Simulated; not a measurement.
Unnamed-code input:

Unnamed-code input:
```yaml
crystal:
  lattice:
    - [2.3108425276, 1.822240392, 0.0]
    - [-2.3108425276, 1.822240392, 0.0]
    - [-1.164292546, 0.0, 2.7059543339]
  atoms:
    - { symbol: Hg, position: [0.0, 0.0, 0.0] }
kpoints:
  mp_grid: { grid: [15, 15, 15] }
  band_path:
    path:
      - [[0.0, 0.0, 0.0], [0.4342373389, 0.4342373389, 0.0]]  # Γ-C
      - [[-0.4342373389, 0.5657626611, 0.0], [-0.5, 0.5, 0.0], [0.0, 0.0, 0.0], [-0.5, 0.5, 0.5], [-0.3199936595, 0.6800063405, 0.5]]  # C_2-Y_2-Γ-M_2-D
      - [[0.3199936595, 0.3199936595, 0.5], [0.0, 0.0, 0.5], [0.0, 0.0, 0.0]]  # D_2-A-Γ
      - [[0.0, 0.5, 0.5], [0.0, 0.0, 0.0], [0.0, 0.5, 0.0]]  # L_2-Γ-V_2
    npoints: 12
basis: { xc_grid: 2 }
hamiltonian:
  xc: lda
  pseudopotentials: { kind: paw }
scf:
  n_extra_bands: 8
  convergence: { dr2_threshold: 0.0000000001 }
  occupations: { method: gaussian, width: 0.1 }
checkpoint: { write: metal.run }
output:
  forces: true
  stress: true
  eigenvalues: true
  cutoff_correction: 700 eV
  dos:
    e_range: [-15.0, 12.0]
    de: 0.05
    nscf_kmesh: { grid: [22, 22, 23] }
    projected: { site_lists: { cell: [Hg] } }
```

Output (shortened):

```
Pseudopotentials: kind: paw
Pseudopotential: Hg, paw, valence charge 20
Functional definition: SPW92
Crystal: 1 atoms, lattice volume = 22.789 Å³
Basis set: ecut = 420 eV, 429 PW (Γ), exchange–correlation on 40×40×40 points (8 copies of the dense FFT grid, shifted against one another)
Bands: 18, of which v1, the nominal top of the filled ones, is band 10 counted from 1 (9 counted from 0)
Symmetry: 4 space group operations
Space group: C2/m (ITA 12), of the structure as read, at distance tolerance 2.8e-5 Å
k-points: 904 of 3375
PAW frozen core: Hg, regenerated for the run's functional, and the local potential with it
Initial wavefunctions: pseudopotential atomic-orbital guess
Eigensolver: davidson
Functional: x = slater, c = lda
SCF iter   1: F=—  HF=-13522.431942 eV  |F-HF|=—  |Δ(HF+E_count)|=         —  Δρ=5.16e-3  dr2=3.64e-3  ethr=1.77e-3  ⟨swp⟩=5.0  Hψ=78199  notcnv=0  defer=261
all-band conjugate gradients solve this SCF's bands
preconditioner: auto → none
SCF iter   2: F=—  HF=-13522.431117 eV  |F-HF|=—  |Δ(HF+E_count)|=   8.25e-4  Δρ=2.52e-3  dr2=6.56e-4  ethr=1.82e-5  ⟨swp⟩=1.6  Hψ=25483  notcnv=0  defer=766
SCF iter   3: F=—  HF=-13522.430914 eV  |F-HF|=—  |Δ(HF+E_count)|=   2.03e-4  Δρ=3.59e-4  dr2=9.76e-6  ethr=3.28e-6  ⟨swp⟩=2.2  Hψ=18410  notcnv=0  defer=766
SCF iter   4: F=—  HF=-13522.430918 eV  |F-HF|=—  |Δ(HF+E_count)|=   3.83e-6  Δρ=4.04e-5  dr2=3.39e-7  ethr=4.88e-8  ⟨swp⟩=2.2  Hψ=19620  notcnv=0  defer=766
SCF iter   5: F=—  HF=-13522.430913 eV  |F-HF|=—  |Δ(HF+E_count)|=   4.72e-6  Δρ=3.63e-6  dr2=2.89e-9  ethr=1.69e-9  ⟨swp⟩=2.2  Hψ=19632  notcnv=0  defer=766
SCF iter   6: F=-13522.430913 eV  HF=-13522.430913 eV  |F-HF|=3.64e-12  |Δ(HF+E_count)|=  8.22e-10  Δρ=2.85e-7  dr2=1.86e-11  ethr=1.00e-12  ⟨swp⟩=8.7  Hψ=68701  notcnv=0
SCF 1 converged in 6 iterations: F = -13522.430913 eV  dr2 = 1.86e-11
NSCF: frozen V_eff on 112 k-points
NSCF: frozen V_eff on 2916 k-points
SCF converged after 6 iterations
Free energy (F): -13522.430913 eV
Harris-Foulkes:  -13522.430913 eV  (|F-HF|=3.64e-12)
Internal energy: -13522.429283 eV  (E = F + TS)
E sigma→0 (E₀):  -13522.430098 eV
Entropy (-TS):   -0.001630 eV (-1.630 meV/atom)
Estimated correction to a cutoff of 700 eV: -0.001669 eV
Fermi energy:    15.228478 eV
--- Per-component energies (eV) ---
  E_band       = -383.627590
  E_kinetic    = 605.178011
  E_local      = -2486.831872  (includes V_loc(G=0)·N_el)
  E_nonlocal   = 79.919944
  E_hartree    = 1064.478847
  E_xc         = -219.575081
  E_vxc        = -262.795994  (∫ρ·V_xc dr)
  E_paw        = -9655.206961  (= ΣΔE_a)
  E_vpaw       = -448.056517  (= ΣTr[D̂ρ^β])
  E_aug_tail   = 0.000855  (compensation charges beyond the density's cutoff)
  E_ewald      = -2910.969120
  E_core_change = 0.576093  (= ΣΔE_core)
  E_smearing   = -0.001630  (= −TS)
  E_closure    = 0.000000  (closes the sum)
  Σ components = -13522.430913   (vs F -13522.430913, Δ=0.00e0)
  [band-id]    e_kinetic+e_local+e_nonlocal+2·e_hartree+e_vxc+e_vpaw+e_augmentation_tail = -383.627877   (vs E_band -383.627590, Δ=-2.87e-4)
--- Forces (eV/Å), atoms counted from 1 ---
  atom   1  Hg     0.00000000     0.00000000     0.00000000
  max |Σ_I F_I| component: 0.0 eV/Å
--- Stress (GPa, compression-positive) ---
        0.039505       0.000000      -0.101551
        0.000000      -0.208008       0.000000
       -0.101551       0.000000       0.143448
  P = ⅓ Tr σ = -0.0084 GPa (-0.084 kbar)
  The stress holds the Pulay correction. Without it, at fixed plane waves, as pw.x and ABINIT print it: P = -0.0464 GPa
  The stress includes an estimate of the error left by incomplete SCF convergence (largest component 0.0006 GPa).
--- Band table (eV; the first three rows and the last of 904) ---
  k-point 0: bands = ["-99.9364", "-48.1988", "-48.1919", "-48.1909", "5.6585", "7.1042", "7.2808", "8.8846", "8.9435", "9.1377", "26.6072", "26.9633", "27.7593", "31.9808", "33.3339", "33.8130", "35.2032", "36.5250"]
  k-point 1: bands = ["-99.9364", "-48.2003", "-48.1922", "-48.1918", "5.7651", "7.1108", "7.3152", "8.8812", "8.9281", "9.1320", "26.6370", "26.7888", "27.0485", "32.2617", "33.0694", "34.4237", "35.3156", "36.0953"]
  k-point 2: bands = ["-99.9361", "-48.2067", "-48.1937", "-48.1916", "6.0581", "7.1261", "7.4355", "8.8807", "8.8898", "9.1162", "24.7078", "26.8692", "27.2635", "32.5111", "32.5189", "34.7870", "35.5022", "36.3565"]
  k-point 903: bands = ["-99.9327", "-48.2696", "-48.2351", "-48.1919", "6.9600", "7.0790", "8.8517", "9.0454", "9.8682", "14.3204", "18.2114", "18.7787", "24.3680", "25.6742", "32.0538", "35.4547", "37.6203", "41.2025"]
  band table: 18 of 18 bands, residual norms ≤ 1.0e-3 eV
```

Cost: about 50 core-seconds (a rough figure) on shared cores.

The first step of the workflow began from a Materials Project structure, measured or hypothetical; the Crystallography Open Database copy checked does not list it. It is not the usual solid phase (space group No. 166). The cell keeps a stress of up to 0.2 GPa. The cell was relaxed with LDA under the symmetry of its start; its stability against distortions is not shown here. The substance is a gas or liquid at ambient conditions. Axis ratios of metals converge slowly with the k-mesh, so a and c are less sure than the volume. Scalar-relativistic: spin–orbit coupling is off unless named, which matters more the heavier the elements.

Potentials: the later of the program's two PAW sets.

The unnamed code is a plane-wave DFT program.
